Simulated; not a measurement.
Question: Each is relaxed and computed with DFT-r²SCAN with PAW potentials. Which is the only one with a gap?
A. CoSi2, fluorite or antifluorite type
B. SiC, CsCl type
C. SiO2, P4_2/nmc (Si on 2a, O on 4d)
D. HfSi, CsCl type

Answer: C, SiO2, P4_2/nmc (Si on 2a, O on 4d). SiO2: gap 5.94 eV (indirect); CoSi2: metal; SiC: metal; HfSi: metal. Constructed cells (a structure type filled with these elements, in neither database checked): SiO2, P4_2/nmc (Si on 2a, O on 4d); SiC, CsCl type; HfSi, CsCl type. Not the usual ambient phase: SiO2, P4_2/nmc (Si on 2a, O on 4d); SiC, CsCl type; HfSi, CsCl type. Unstable at this level: SiC, CsCl type; HfSi, CsCl type. All cells were relaxed under the symmetry of their starts (and spin orders); stability against distortions was not tested throughout. Rows with no word on spin ran without spin polarisation. Scalar-relativistic: spin–orbit coupling is off unless named, which matters more the heavier the elements.

Potentials: the earlier of the program's two PAW sets. The files were generated under PBE; for other functionals the program regenerates the frozen cores, and for LDA and PBEsol the local potential too.
